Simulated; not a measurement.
Structure search for InCuO

Computed with an electronic-structure code, DFT PBE, scalar-relativistic, plane waves, PAW. All cells share a 420 eV cutoff and Γ-centred k meshes spaced at most about 0.3 Å⁻¹ (about 0.25 or finer for metals, 2π included). No spin polarisation.

Formation energies are uncorrected and refer to the elements' standard structures at the same level (O₂ as a molecule).

These are static total energies at zero pressure. Only the structures computed here compete, so a lower one can exist. For metals, differences of a few meV/atom aren't resolved. Kohn–Sham gaps at this level usually fall short of measured ones. A magnetic state wasn't ruled out in cells without spin, among them Pmmn, P4/nmm, R3m, Pmma. No Hubbard U is applied to the 3d shell of Cu.

Invented guesses were relaxed alike, and ends that match in structure were merged. ΔE counts from the first row. Coordination counts O atoms around Cu and In (those within 1.25 times the shortest such distance or 1.15 times the sum of covalent radii, 1.27 where that leaves under three; a plus sign parts nearer from farther groups; the shortest distance is added where it exceeds 1.18 times the sum of covalent radii). The ends were matched against large subsets of the Crystallography Open Database and the Materials Project, so a missing match doesn't prove that a structure is unreported.

```
#                                        reached from  type and space group  atoms  Å³/atom                      coordination  ΔE (meV/atom)  gap on mesh (eV)  in databases
1                                   TiClO type (Pmmn)         Pmmn (No. 59)      6     15.0           In 4, Cu 1+1 from 2.8 Å              0              0.00      no match
2                 a cell proposed by chemical analogy      P4/nmm (No. 129)      6     15.3             In 4, Cu 2 from 3.2 Å              5              0.00      no match
3                                         random cell         R3m (No. 160)      3     15.7                        In 3, Cu 1             43              0.00      no match
4  a relaxed cell, shaken at random and relaxed again         Pmma (No. 51)      6     17.9                        In 2, Cu 2            105              0.00      no match
5                 a cell proposed by chemical analogy       I-4m2 (No. 119)     12     17.8                      In 1+2, Cu 2            127              0.33      no match
6                                         random cell      P4/mmm (No. 123)      3     17.8             In 4 from 2.7 Å, Cu 2            259              0.00      no match
7                                 DyAlGa type (P-6m2)       P-6m2 (No. 187)      3     15.5             In 6 from 3.0 Å, Cu 3            343              0.00      no match
8                                         random cell      P4/mmm (No. 123)      3     15.3             In 2 from 2.6 Å, Cu 4            355              0.00      no match
9                                 BaSbPt type (P-6m2)       P-6m2 (No. 187)      3     16.1  In 6 from 2.9 Å, Cu 6 from 2.9 Å           1116              0.00      no match
```

The first two are tied within the noise. The first: Space group Pmmn (No. 59), orthorhombic, a = 3.425 Å, b = 4.125 Å, c = 6.354 Å. Around In lie 4 O at 2.19–2.21 Å and 4 Cu at 2.75–2.89 Å; Cu is surrounded by 4 Cu at 2.68 Å, 4 In at 2.75–2.89 Å and 1 O at 2.83 Å; O has 4 In at 2.19–2.21 Å, 4 O at 2.74 Å and 1 Cu at 2.83 Å. Its energy over the elements is −0.65 eV/atom. It lies below the elements, which doesn't yet make it stable against other compounds or structures. An observed structure of this formula, if there is one, may be missing.

```
In Cu O
1.0
     3.42461    0.00000    0.00000
     0.00000    4.12508    0.00000
     0.00000    0.00000    6.35406
In Cu O
2 2 2
Direct
  0.00000 0.50000 0.17125
  0.50000 0.00000 0.82875
  0.50000 0.50000 0.50973
  0.00000 0.00000 0.49027
  0.50000 0.50000 0.95517
  0.00000 0.00000 0.04483
```

The second: Space group P4/nmm (No. 129), tetragonal, a = 3.783 Å, c = 6.433 Å. In has 4 O at 2.19 Å and 4 Cu at 2.84 Å; Cu is surrounded by 4 Cu at 2.67 Å, 4 In at 2.84 Å and 2 O at 3.22 Å; O has 4 In at 2.19 Å, 4 O at 2.67 Å and 2 Cu at 3.22 Å. Counting O atoms around Cu and In, the first has In 4, Cu 1+1 from 2.8 Å and the second has In 4, Cu 2 from 3.2 Å. Shaken at random and relaxed again, row 6 falls into row 4, 155 meV/atom lower, so it is a saddle point or a shallow minimum. Shaken at random and relaxed again, row 8 falls into row 4, 251 meV/atom lower, so it is a saddle point or a shallow minimum. Cells without such a test can be saddle points.
